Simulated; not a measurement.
GaN:
```xyz
4
Lattice="3.1829 0.0000 0.0000 -1.5914 2.7564 0.0000 0.0000 0.0000 5.1854" Properties=species:S:1:pos:R:3 pbc="T T T"
Ga     1.5914     0.9188     2.5885
Ga     0.0000     1.8376     5.1812
N      1.5914     0.9188     4.5415
N      0.0000     1.8376     1.9488
```

Relaxed with PBEsol. Independent-particle spectrum: no excitons, no local fields, no scissors shift; 0.1 eV broadening; ε₁ of the summed bands alone.

Tabulate the dielectric function from PBEsol in a plane-wave PAW code.



```tsv
E (eV)	ε₁ xx	ε₂ xx	ε₁ zz	ε₂ zz
0.0	5.86	0.00	6.03	0.00
0.4	5.88	0.00	6.05	0.00
0.8	5.96	0.00	6.14	0.00
1.2	6.11	0.00	6.30	0.00
1.6	6.41	0.00	6.60	0.00
2.0	7.03	0.59	7.36	0.51
2.4	6.74	1.09	7.07	1.18
2.8	6.60	1.27	6.91	1.42
3.2	6.58	1.37	6.87	1.58
3.6	6.67	1.46	6.94	1.70
4.0	6.90	1.56	7.13	1.84
4.4	7.30	1.72	7.50	2.02
4.8	8.00	2.04	8.14	2.31
5.2	9.46	3.23	9.47	2.92
5.6	8.20	6.78	11.86	8.52
6.0	6.65	5.79	5.74	9.11
6.4	6.99	8.18	4.15	7.96
6.8	3.73	7.24	3.58	7.42
7.2	4.48	6.10	2.99	6.95
7.6	4.95	8.46	2.96	7.42
8.0	1.35	8.58	-0.70	6.81
8.4	0.83	5.26	0.30	3.86
8.8	2.88	6.68	2.25	3.61
9.2	0.65	6.36	2.78	5.35
9.6	-0.20	6.50	1.79	6.99
10.0	-0.09	4.52	1.84	4.03
10.4	1.94	4.63	5.98	7.35
10.8	1.41	7.30	-1.77	8.67
11.2	-0.93	7.32	-0.27	6.94
11.6	-2.67	6.40	-4.98	7.62
12.0	-3.26	4.52	-4.27	3.47
```

From ε at 2.1 eV (xx: 6.95 + 0.80i), find n, k, the normal reflectivity and the absorption coefficient.

n = 2.64, k = 0.151, R = 20 %, α = 2kE/ħc = 32000 cm⁻¹.

With all bands, ε∞ without local fields is 6.02 (xx = yy), 6.19 (zz). DFPT, with local fields, gives 5.83 (xx = yy), 6.02 (zz).

Space group P6_3mc (wurtzite). Symmetry was held in the PBEsol relaxation. Scalar-relativistic: spin–orbit coupling is off unless named, which matters more the heavier the elements.

Potentials: the earlier of the program's two PAW sets. The files were generated under PBE; for other functionals the program regenerates the frozen cores, and for LDA and PBEsol the local potential too.
